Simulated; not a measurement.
# AcFe3 in the AuCu3-type structure

Computed with an electronic-structure code (plane waves, PAW, 600 eV cutoff): PBE, scalar-relativistic, collinear spin, 8×8×8 k-mesh, Gaussian smearing of 0.05 eV; PAW files: the program's generated set soft_2.

```cif
data_structure
_symmetry_space_group_name_H-M 'Pm-3m'
_symmetry_Int_Tables_number 221
_cell_length_a 4.1071
_cell_length_b 4.1071
_cell_length_c 4.1071
_cell_angle_alpha 90.000
_cell_angle_beta 90.000
_cell_angle_gamma 90.000
_cell_volume 69.28
loop_
_atom_site_label
_atom_site_type_symbol
_atom_site_symmetry_multiplicity
_atom_site_Wyckoff_symbol
_atom_site_fract_x
_atom_site_fract_y
_atom_site_fract_z
_atom_site_occupancy
Ac1 Ac 1 a 0.00000 0.00000 0.00000 1
Fe1 Fe 3 c 0.00000 0.50000 0.50000 1
```

This is a trial structure made by placing the elements on a prototype's sites, so it needn't be the stable form.

Magnetic state: ferromagnetic, site spin moments Ac -0.10; Fe 2.32 μB.

The cell above was scaled in volume, its shape and atoms being fixed by the lattice's symmetry. Energies are counted from the cell above.

```csv
V (Å³/atom),ΔE (meV/atom),P from the stress (GPa)
16.367,12.32,4.72
16.627,6.00,3.19
16.973,1.27,1.40
17.320,0.00,0.02
17.666,1.31,-1.26
18.012,5.46,-2.48
18.532,15.68,-3.79
19.051,29.95,-5.19
```

Question: Do the energies and the pressures agree? Compare −ΔE/ΔV between neighbouring points (1 meV/Å³ = 0.1602 GPa) with the mean of their pressures.

Answer: 
| interval (Å³/atom) | −ΔE/ΔV (GPa) | mean P (GPa) |
| --- | --- | --- |
| 16.37 to 16.63 | 3.9 | 4.0 |
| 16.63 to 16.97 | 2.2 | 2.3 |
| 16.97 to 17.32 | 0.6 | 0.7 |
| 17.32 to 17.67 | -0.6 | -0.6 |
| 17.67 to 18.01 | -1.9 | -1.9 |
| 18.01 to 18.53 | -3.2 | -3.1 |
| 18.53 to 19.05 | -4.4 | -4.5 |
They differ by 0.12 GPa at most.

Question: What do the two routes give for V0, B0 and B0′?

Answer: A third-order Birch–Murnaghan fit of the energies: V0 = 17.31 Å³/atom, B0 = 69 GPa, B0′ = 6.0. A polynomial of P in ln V, with B = −dP/d ln V at P = 0: V0 = 17.31 Å³/atom, B0 = 68 GPa, B0′ = 6.9. B0′ isn't converged to its last digit.

The largest spin moment goes from 2.25 to 2.44 μB along the curve.

B0·V0 = 68.5 GPa × 17.31 Å³ = 7.40 eV/atom sets the scale: near the minimum ΔE ≈ ½ B0 V0 x², with x = V/V0 − 1, and a pressure of 0.7 GPa squeezes the volume by about 1 %. At the ends of the curve: x = −5.4 % predicts 10.9 meV/atom and the run gives 12.3; x = +10.1 % predicts 37.6 meV/atom and the run gives 30.0. The lopsidedness is anharmonic: atoms resist being pushed together more than being pulled apart.

The moment grows with the volume: wider spacing narrows the bands, and exchange then polarises them more fully.

Scalar-relativistic only: spin–orbit splittings of the heavy atoms' levels are missing. The run wasn't fully tested for a lower electronic state. Site moments are of spin, integrated over atomic spheres. The moments were started parallel, and the real magnetic order may be another. The run is a metal.

Time and hardware: 8 of the runs behind this (inputs of 4 atoms) took 20 to 43 s of wall time each (median 26 s), on 2 threads (processor not recorded). The program was a development build.
